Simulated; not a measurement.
Bulk modulus and its pressure derivative give the pressure that a small compression needs; a soft, simple solid makes a sensitive pressure gauge, a stiff one a good anvil or seat.

The reference row is MgO. Hydrostatic compression by 5 % of the volume (V₀/V = 1.0526), no change of phase.

Methods, by column: B₀, B₀′: LDA, Birch–Murnaghan fit of energy against volume; volume per atom: LDA, relaxed cell.

Runs started from generated or typed cells of the structure named: LaScO3; MgO. Not checked to be the ambient phase: CaMoO4 (I4₁/a, tI24); Na2NiO2 (Cmc2₁, oS20). Run without spin polarisation: Na2NiO2 (Cmc2₁, oS20). Spin–orbit coupling is left out unless named.

Working rules: linear estimate = B₀ × compression; P = (B₀/B₀′)[(V₀/V)^B₀′ − 1]; modulus under load = B₀ + B₀′P; relative pressure = P/P_ref.

```csv
crystal,B₀ (GPa),B₀′,V (Å³/atom),linear estimate (GPa),Murnaghan pressure (GPa),modulus there (GPa),pressure (relative)
LaScO3 (Pnma),179,4.3,12.72,9.0,10.27,223,1.04
"CaMoO4 (I4₁/a, tI24)",93.8,4.8,12.15,4.7,5.452,120,0.55
"Na2NiO2 (Cmc2₁, oS20)",83.9,4.7,11.08,4.2,4.863,107,0.71
"MgO (rock salt), reference",172,4.2,8.99,8.6,9.838,213,1.00
```

One entry in the column «pressure (relative)» was worked out wrongly. Which, and what should it be?

The row of Na2NiO2 (Cmc2₁, oS20) shows 0.71. From its own inputs, relative pressure: 4.863/9.838 = 0.49. The other rows agree with the rules.

With the correction: In order of relative pressure, highest first: LaScO3 (1.04 ± 0.10) ≈ MgO (1.00 ± 0.10), CaMoO4 (I4₁/a, tI24) (0.55 ± 0.056) ≈ Na2NiO2 (Cmc2₁, oS20) (0.49 ± 0.050). The ± follows from allowances picked for this note (B₀ 10 %, B₀′ 0.4), carried to first order and added in quadrature, each row's own inputs moving alone; ≈ joins neighbours closer than their two ± added in quadrature.

B₀′ is the least certain number of such a fit, often by half a unit. Where several phases of a formula are at hand, those over 0.1 eV/atom above the lowest were not drawn (by r²SCAN where it compared them, else by the largest value; a layered or molecular lowest phase counts only with a dispersion term); other phases could lie lower still. Each row is the phase named, which need not be the stable one under ambient conditions. The rows are a sample and no shortlist: familiar crystals first, some related and some not, whatever their agreement with measurement; tables with many equal figures were not kept. Limits of the draw: no layered crystals, B₀′ of 2 to 8; no unfamiliar magnets, and cubic perovskites only if shown or known to be stable. As a rule kept out of such tables: 4f compounds, open-shell compounds run without a Hubbard term, cells found unstable in the tests at hand, cells close to a higher symmetry, and runs set to a pressure or over 12 % in volume from the crystal's fullest run.
